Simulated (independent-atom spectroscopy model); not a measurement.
# X-ray reflectivity of Ga₂O₃ / SrTiO₃

Model calculation of the specular X-ray reflectivity by Parratt recursion with Névot-Croce roughness and Henke factors; no beam divergence or background; θ is the grazing angle of incidence, not 2θ. Photon energy 10000 eV; layers from the top.

| layer | density (g/cm³) | thickness (nm) | roughness of its top (nm) |
| --- | --- | --- | --- |
| Ga₂O₃ | 5.72 | 19.3 | 0.7 |
| SrTiO₃ | 5.12 | substrate | 0.19 |

| θ (°) | log₁₀ R |
| --- | --- |
| 0.09 | 0.00 |
| 0.13 | -0.01 |
| 0.17 | -0.01 |
| 0.21 | -0.02 |
| 0.25 | -0.07 |
| 0.29 | -0.88 |
| 0.33 | -1.34 |
| 0.37 | -1.57 |
| 0.41 | -1.90 |
| 0.45 | -2.17 |
| 0.49 | -2.29 |
| 0.53 | -2.46 |
| 0.57 | -2.70 |
| 0.61 | -2.89 |
| 0.65 | -2.97 |
| 0.69 | -3.09 |
| 0.73 | -3.29 |
| 0.77 | -3.49 |
| 0.81 | -3.57 |
| 0.85 | -3.63 |
| 0.89 | -3.79 |
| 0.93 | -4.01 |
| 0.97 | -4.13 |
| 1.01 | -4.15 |
| 1.05 | -4.25 |
| 1.09 | -4.48 |
| 1.13 | -4.68 |
| 1.17 | -4.69 |
| 1.21 | -4.71 |
| 1.25 | -4.90 |
| 1.29 | -5.19 |
| 1.33 | -5.27 |
| 1.37 | -5.21 |
| 1.41 | -5.31 |
| 1.45 | -5.61 |
| 1.49 | -5.91 |
| 1.53 | -5.79 |
| 1.57 | -5.74 |
| 1.61 | -5.96 |
| 1.65 | -6.45 |

The reflectivity stays below one half from 0.29° on. Away from its ends the grid shows 2 minima deeper than 0.02 in log₁₀ R, and log₁₀ R is -6.5 at 1.65°.
